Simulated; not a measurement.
Q: Each is relaxed and computed with plane-wave PAW PBEsol. Which is the only one with a gap?
A. Sb2Au, fluorite or antifluorite type
B. ZnCo3C, anti-perovskite
C. CaZn2Sb2, P-3m1 (Ca on 1a, Zn on 2d, Sb on 2d)
D. Ca3SbN, anti-perovskite

A: D, Ca3SbN, anti-perovskite. Ca3SbN: gap 0.33 eV (direct); CaZn2Sb2: metal; Sb2Au: metal; ZnCo3C: metal. Spin orders computed, not proven ground states: ZnCo3C, anti-perovskite ferromagnetic. Standing as an ambient phase not checked: Ca3SbN, anti-perovskite; CaZn2Sb2, P-3m1 (Ca on 1a, Zn on 2d, Sb on 2d); Sb2Au, fluorite or antifluorite type; ZnCo3C, anti-perovskite. Unstable at this level: Sb2Au, fluorite or antifluorite type. All cells were relaxed under the symmetry of their starts (and spin orders); stability against distortions was not tested throughout. Scalar-relativistic: spin–orbit coupling is off unless named, which matters more the heavier the elements.

Potentials: the later of the program's two PAW sets.
